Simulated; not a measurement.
YCuAs₂:
```yaml
crystal:
  lattice:
    - [3.87964, 0.00000, 0.00000]
    - [0.00000, 3.87964, 0.00000]
    - [0.00000, 0.00000, 9.94300]
  atoms:
    - { symbol: Y, position: [0.00000, 0.50000, 0.76365] }
    - { symbol: Y, position: [0.50000, 0.00000, 0.23635] }
    - { symbol: Cu, position: [0.50000, 0.50000, 0.50000] }
    - { symbol: Cu, position: [0.00000, 0.00000, 0.50000] }
    - { symbol: As, position: [0.00000, 0.00000, 0.00000] }
    - { symbol: As, position: [0.50000, 0.50000, 0.00000] }
    - { symbol: As, position: [0.00000, 0.50000, 0.34300] }
    - { symbol: As, position: [0.50000, 0.00000, 0.65700] }
```

Relaxed with r²SCAN. Special points in fractions of this cell's reciprocal vectors: Γ (0.000, 0.000, 0.000); X (0.000, 0.500, 0.000); M (0.500, 0.500, 0.000); Z (0.000, 0.000, 0.500); R (0.000, 0.500, 0.500); A (0.500, 0.500, 0.500).

### Question
List the band energies nearest the Fermi level at these points for DFT-r²SCAN with PAW potentials.

### Answer
In eV from the Fermi level; about four levels below and three above (degenerate sets whole), none deeper than 8.9 eV; points with the same levels are listed once.

```
k                    below                above
-  -----------------------  -------------------
Γ  -1.82 -1.82 -1.27 -1.14       0.45 0.45 0.58
X  -0.76 -0.76 -0.42 -0.42  2.52 2.52 3.07 3.07
M  -2.40 -2.40 -1.63 -1.63  3.11 3.11 3.65 3.65
Z  -1.86 -1.86 -1.63 -1.06       0.37 0.49 0.49
R  -0.95 -0.95 -0.62 -0.62  0.02 0.02 1.65 1.65
A  -2.42 -2.42 -1.63 -1.63  2.03 2.03 3.92 3.92
```

Space group P4/nmm. The first step of the workflow began from a Materials Project structure, measured or hypothetical; the Crystallography Open Database files this formula in space group No. 129, but the cells were not matched. Its standing as an ambient phase is unchecked. The r²SCAN relaxation kept the symmetry of its start; whether a distortion lowers the energy is not shown. The Fermi level is that of an 11×11×4 k-mesh, 13.07 eV on the program's own scale; a 16×16×7 mesh puts it at 13.00 eV, so the distance of R's lowest empty levels from it is not settled. The run is not spin-polarised. Spin–orbit coupling is left out wherever it is not named.

Potentials: the later of the program's two PAW sets.
